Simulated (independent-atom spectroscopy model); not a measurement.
# X-ray reflectivity of SiO₂ / Al₂O₃

Calculated: specular X-ray reflectivity by Parratt recursion with Névot-Croce roughness and Henke factors; no beam divergence or background; θ is the grazing angle of incidence, not 2θ. Photon energy 17479.3 eV; layers from the top.

| layer | density (g/cm³) | thickness (nm) | roughness of its top (nm) |
| --- | --- | --- | --- |
| SiO₂ | 2.14 | 4.28 | 0.8 |
| Al₂O₃ | 3.95 | substrate | 0.6 |

(θ (°), log₁₀ R): (0.100, 0.00), (0.150, -1.15), (0.200, -2.53), (0.250, -4.83), (0.300, -3.76), (0.350, -3.51), (0.400, -3.55), (0.450, -3.73), (0.500, -4.00), (0.550, -4.36), (0.600, -4.82), (0.650, -5.45), (0.700, -6.23), (0.750, -6.27), (0.800, -6.06), (0.850, -6.05), (0.900, -6.17), (0.950, -6.38), (1.000, -6.68), (1.050, -7.03), (1.100, -7.42), (1.150, -7.77), (1.200, -8.03), (1.250, -8.21), (1.300, -8.38), (1.350, -8.59), (1.400, -8.84)

The reflectivity stays below one half from 0.15° on. Away from its ends the grid shows 2 minima deeper than 0.02 in log₁₀ R, and log₁₀ R is -8.8 at 1.4°.
